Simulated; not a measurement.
Computed with an electronic-structure code (plane waves, PAW, 420 eV cutoff): PBEsol, scalar-relativistic, no spin polarisation, 8×8×10 k-mesh, Gaussian smearing of 0.05 eV. The datasets are the program's generated set soft_2.

A crystal of composition XPb2, relaxed at this level of theory, gives this pattern between 10° and 80°.

Cu Kα1 powder pattern (kinematic, no thermal factors).
2θ (°) (relative intensity): 26.30 (5), 32.49 (93), 32.76 (100), 42.48 (9), 46.80 (35), 54.12 (8), 58.30 (37), 58.47 (20), 64.72 (30), 65.20 (3), 68.66 (13), 74.91 (2), 78.03 (16)

Problem. Which lattice and cell does the pattern come from?

Solution. Hexagonal, space group P6/mmm (No. 191), a = 5.463 Å, b = 5.463 Å, c = 3.387 Å, α = 90.00°, β = 90.00°, γ = 120.00°. The line positions fix the lattice at most, not the space group, and lines under 1 % of the strongest aren't listed; this is the group of the computed cell.

The calculation on XPb2, where X is one element, gave:

```
Band gap                                              : zero (metallic)
Density of states at the Fermi level                  : 1.1 states/(eV·atom)
f electrons (orthogonalised atomic orbitals)          : X 0.48
Formation energy from the elements (0 K, uncorrected) : -0.09 eV/atom
Bulk modulus (Birch–Murnaghan)                        : 64 GPa
Pressure derivative B0′                               : 4.4
```

Sites: X on 1a, Pb on 2d.

Problem. Which element is X?
A. Pa
B. Th
C. Ra
D. Ac

Solution. B. X is Th, so the compound is ThPb2.

The start was a prototype's sites filled with these elements, not a measured cell.

Scalar-relativistic only: spin–orbit splittings of the heavy atoms' levels are missing.

Wall time of the runs with 3 atoms in the input, where recorded: PBEsol fixed-volume relaxation (4 runs), 5 to 7.3 s each; PBEsol single point, 10 s. They ran on 4 threads (processor not recorded). This isn't a like-for-like benchmark. The program was a development build.
